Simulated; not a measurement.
Input:

Input:
```yaml
crystal:
  lattice:
    - [5.0761566204, 0.0, 0.0]
    - [0.0, 9.0882931538, 0.0]
    - [0.0, 0.0, 5.3892005688]
  atoms:
    - { symbol: Ti, position: [0.1384710202, 0.1289053466, 0.9032921158] }
    - { symbol: Ti, position: [0.6384710202, 0.3710946534, 0.0967078842] }
    - { symbol: Ti, position: [0.3615289798, 0.8710946534, 0.4032921158] }
    - { symbol: Ti, position: [0.8615289798, 0.6289053466, 0.5967078842] }
    - { symbol: Ti, position: [0.8615289798, 0.8710946534, 0.0967078842] }
    - { symbol: Ti, position: [0.3615289798, 0.6289053466, 0.9032921158] }
    - { symbol: Ti, position: [0.6384710202, 0.1289053466, 0.5967078842] }
    - { symbol: Ti, position: [0.1384710202, 0.3710946534, 0.4032921158] }
    - { symbol: O, position: [0.8149470311, 0.0103763475, 0.8516416619] }
    - { symbol: O, position: [0.3149470311, 0.4896236525, 0.1483583381] }
    - { symbol: O, position: [0.6850529689, 0.9896236525, 0.3516416619] }
    - { symbol: O, position: [0.1850529689, 0.5103763475, 0.6483583381] }
    - { symbol: O, position: [0.1850529689, 0.9896236525, 0.1483583381] }
    - { symbol: O, position: [0.6850529689, 0.5103763475, 0.8516416619] }
    - { symbol: O, position: [0.3149470311, 0.0103763475, 0.6483583381] }
    - { symbol: O, position: [0.8149470311, 0.4896236525, 0.3516416619] }
    - { symbol: O, position: [0.465198156, 0.2301347782, 0.8906383199] }
    - { symbol: O, position: [0.965198156, 0.2698652218, 0.1093616801] }
    - { symbol: O, position: [0.034801844, 0.7698652218, 0.3906383199] }
    - { symbol: O, position: [0.534801844, 0.7301347782, 0.6093616801] }
    - { symbol: O, position: [0.534801844, 0.7698652218, 0.1093616801] }
    - { symbol: O, position: [0.034801844, 0.7301347782, 0.8906383199] }
    - { symbol: O, position: [0.965198156, 0.2301347782, 0.6093616801] }
    - { symbol: O, position: [0.465198156, 0.2698652218, 0.3906383199] }
kpoints:
  mp_grid: { grid: [6, 3, 5] }
  band_path:
    path:
      - [[0.0, 0.0, 0.0], [0.5, 0.0, 0.0], [0.5, 0.5, 0.0], [0.0, 0.5, 0.0], [0.0, 0.0, 0.0], [0.0, 0.0, 0.5], [0.5, 0.0, 0.5], [0.5, 0.5, 0.5], [0.0, 0.5, 0.5], [0.0, 0.0, 0.5]]  # Γ-X-S-Y-Γ-Z-U-R-T-Z
      - [[0.5, 0.0, 0.0], [0.5, 0.0, 0.5]]  # X-U
      - [[0.0, 0.5, 0.0], [0.0, 0.5, 0.5]]  # Y-T
      - [[0.5, 0.5, 0.0], [0.5, 0.5, 0.5]]  # S-R
      - [VBM, CBM]
    npoints: 5
basis: { xc_grid: 2 }
hamiltonian:
  xc: lda
  pseudopotentials: { kind: paw }
scf:
  n_extra_bands: 40
  convergence: { dr2_threshold: 0.0000000001 }
  occupations: { method: fixed }
checkpoint: { write: static.run }
output:
  forces: true
  stress: true
  eigenvalues: true
  cutoff_correction: 700 eV
  dos:
    e_range: [-15.0, 12.0]
    de: 0.05
    nscf_kmesh: { grid: [8, 5, 8] }
    projected: { site_lists: { cell: [O, Ti] } }
```

Output (shortened):

```
Pseudopotential: Ti, paw, valence charge 12
Pseudopotential: O, paw, valence charge 6
Functional definition: SPW92
Crystal: 24 atoms, lattice volume = 248.623 Å³
Basis set: ecut = 420 eV, 4833 PW (Γ), exchange–correlation on 72×128×80 points (8 copies of the dense FFT grid, shifted against one another)
Bands: 136, of which v1, the nominal top of the filled ones, is band 96 counted from 1 (95 counted from 0)
Symmetry: 8 space group operations
Space group: Pbca (ITA 61), of the structure as read, at distance tolerance 6.3e-5 Å
k-points: 24 of 90
SCF iter   1: F=—  HF=-28522.074629 eV  |F-HF|=—  |Δ(HF+E_count)|=         —  Δρ=2.21e-2  dr2=1.10e0  ethr=1.77e-3  ⟨swp⟩=4.0  Hψ=10772  notcnv=0  defer=784
preconditioner: auto → Resta (q_TF=auto, 2.613 Å⁻¹)
SCF iter   2: F=—  HF=-28521.892371 eV  |F-HF|=—  |Δ(HF+E_count)|=   1.82e-1  Δρ=1.13e-2  dr2=2.44e-1  ethr=5.71e-4  ⟨swp⟩=2.1  Hψ=5023  notcnv=0  defer=865
SCF iter   3: F=—  HF=-28521.846064 eV  |F-HF|=—  |Δ(HF+E_count)|=   4.63e-2  Δρ=3.69e-3  dr2=2.27e-2  ethr=1.27e-4  ⟨swp⟩=2.0  Hψ=3731  notcnv=0  defer=870
SCF iter   4: F=—  HF=-28521.839789 eV  |F-HF|=—  |Δ(HF+E_count)|=   6.28e-3  Δρ=7.93e-4  dr2=1.15e-3  ethr=1.18e-5  ⟨swp⟩=2.6  Hψ=4558  notcnv=0  defer=907
SCF iter   5: F=—  HF=-28521.839690 eV  |F-HF|=—  |Δ(HF+E_count)|=   9.89e-5  Δρ=3.73e-4  dr2=3.28e-4  ethr=5.97e-7  ⟨swp⟩=2.0  Hψ=3748  notcnv=0  defer=836
SCF iter   6: F=—  HF=-28521.839633 eV  |F-HF|=—  |Δ(HF+E_count)|=   5.70e-5  Δρ=9.87e-5  dr2=2.43e-5  ethr=1.71e-7  ⟨swp⟩=2.0  Hψ=3651  notcnv=0  defer=775
SCF iter   7: F=—  HF=-28521.839639 eV  |F-HF|=—  |Δ(HF+E_count)|=   6.27e-6  Δρ=3.35e-5  dr2=2.50e-6  ethr=1.27e-8  ⟨swp⟩=2.0  Hψ=3977  notcnv=0  defer=775
SCF iter   8: F=—  HF=-28521.839787 eV  |F-HF|=—  |Δ(HF+E_count)|=   1.48e-4  Δρ=5.35e-6  dr2=8.39e-8  ethr=1.30e-9  ⟨swp⟩=2.0  Hψ=5437  notcnv=0  defer=775
SCF iter  11: F=-28521.839787 eV  HF=-28521.839787 eV  |F-HF|=2.18e-11  |Δ(HF+E_count)|=  3.64e-11  Δρ=1.12e-7  dr2=3.26e-11  ethr=1.00e-12  ⟨swp⟩=10.6  Hψ=15420  notcnv=0
SCF 1 converged in 11 iterations: F = -28521.839787 eV  dr2 = 3.26e-11
NSCF: frozen V_eff on 64 k-points
NSCF: frozen V_eff on 64 k-points
NSCF: frozen V_eff on 64 k-points
NSCF: frozen V_eff on 1 k-points
NSCF: frozen V_eff on 7 k-points
NSCF: frozen V_eff on 7 k-points
NSCF: frozen V_eff on 7 k-points
NSCF: frozen V_eff on 7 k-points
NSCF: frozen V_eff on 70 k-points
NSCF: frozen V_eff on 75 k-points
SCF converged after 11 iterations
Free energy (F): -28521.839787 eV
Harris-Foulkes:  -28521.839787 eV  (|F-HF|=2.18e-11)
Internal energy: -28521.839787 eV  (E = F + TS)
E sigma→0 (E₀):  -28521.839787 eV
Estimated correction to a cutoff of 700 eV: -0.149927 eV
Fermi energy:    8.410515 eV
--- Per-component energies (eV) ---
  E_band       = -1603.322731
  E_kinetic    = 4983.279013
  E_local      = -12800.542563  (includes V_loc(G=0)·N_el)
  E_nonlocal   = 849.453772
  E_hartree    = 4887.641718
  E_xc         = -1944.894141
  E_vxc        = -2480.022832  (∫ρ·V_xc dr)
  E_paw        = -10326.802347  (= ΣΔE_a)
  E_vpaw       = -1930.814525  (= ΣTr[D̂ρ^β])
  E_aug_tail   = 0.041146  (compensation charges beyond the density's cutoff)
  E_ewald      = -14174.174732
  E_core_change = 4.158346  (= ΣΔE_core)
  E_smearing   =  0.000000  (= −TS)
  E_closure    = 0.000000  (closes the sum)
  Σ components = -28521.839787   (vs F -28521.839787, Δ=0.00e0)
  [band-id]    e_kinetic+e_local+e_nonlocal+2·e_hartree+e_vxc+e_vpaw+e_augmentation_tail = -1603.322552   (vs E_band -1603.322731, Δ=1.78e-4)
--- Forces (eV/Å), atoms counted from 1 ---
  atom   1  Ti     0.00064359     0.00091644    -0.00023398
  atom   2  Ti     0.00064359    -0.00091644     0.00023398
  atom   3  Ti    -0.00064359    -0.00091644    -0.00023398
  atom   4  Ti    -0.00064359     0.00091644     0.00023398
  atom   5  Ti    -0.00064359    -0.00091644     0.00023398
  atom   6  Ti    -0.00064359     0.00091644    -0.00023398
  atom   7  Ti     0.00064359     0.00091644     0.00023398
  atom   8  Ti     0.00064359    -0.00091644    -0.00023398
  atom   9  O     -0.00121367    -0.00033142     0.00029593
  atom  10  O     -0.00121367     0.00033142    -0.00029593
  atom  11  O      0.00121367     0.00033142     0.00029593
  atom  12  O      0.00121367    -0.00033142    -0.00029593
  atom  13  O      0.00121367     0.00033142    -0.00029593
  atom  14  O      0.00121367    -0.00033142     0.00029593
  atom  15  O     -0.00121367    -0.00033142    -0.00029593
  atom  16  O     -0.00121367     0.00033142     0.00029593
  atom  17  O     -0.00021064     0.00042168     0.00010677
  atom  18  O     -0.00021064    -0.00042168    -0.00010677
  atom  19  O      0.00021064    -0.00042168     0.00010677
  atom  20  O      0.00021064     0.00042168    -0.00010677
  atom  21  O      0.00021064    -0.00042168    -0.00010677
  atom  22  O      0.00021064     0.00042168     0.00010677
  atom  23  O     -0.00021064     0.00042168    -0.00010677
  atom  24  O     -0.00021064    -0.00042168     0.00010677
  max |Σ_I F_I| component: 3.25e-19 eV/Å
--- Stress (GPa, compression-positive) ---
       -0.012163       0.000000       0.000000
        0.000000       0.004187       0.000000
        0.000000       0.000000       0.001531
  P = ⅓ Tr σ = -0.0021 GPa (-0.021 kbar)
--- Band table (eV; the first three rows and the last of 24) ---
  k-point 0: bands = ["-47.2806", "-47.2683", "-47.2521", "-47.2399", "-47.2384", "-47.2383", "-47.2150", "-47.2149", "-24.1350", "-24.0883", "-24.0862", "-24.0840", "-24.0561", "-23.9949", "-23.9827", "-23.9264", "-23.9071", "-23.8806", "-23.8770", …
  k-point 1: bands = ["-47.2781", "-47.2674", "-47.2554", "-47.2501", "-47.2344", "-47.2298", "-47.2165", "-47.2158", "-24.1322", "-24.0999", "-24.0863", "-24.0768", "-24.0550", "-23.9822", "-23.9680", "-23.9529", "-23.8970", "-23.8883", "-23.8868", …
  k-point 2: bands = ["-47.2713", "-47.2648", "-47.2613", "-47.2605", "-47.2274", "-47.2229", "-47.2210", "-47.2183", "-24.1231", "-24.1049", "-24.0984", "-24.0919", "-24.0051", "-23.9795", "-23.9749", "-23.9515", "-23.9216", "-23.8913", "-23.8906", …
  k-point 23: bands = ["-47.2569", "-47.2569", "-47.2559", "-47.2559", "-47.2310", "-47.2310", "-47.2300", "-47.2300", "-24.1003", "-24.1003", "-24.0980", "-24.0980", "-24.0225", "-24.0225", "-24.0079", "-24.0079", "-23.8886", "-23.8886", "-23.8815", …
```

Cost: about 11 core-minutes (a rough figure) on shared cores.

The LDA relaxation kept the symmetry of its start; phonons on a q-mesh show no instability. No spin polarisation was allowed.

Potentials: the later of the program's two PAW sets.

The program is a plane-wave DFT code.
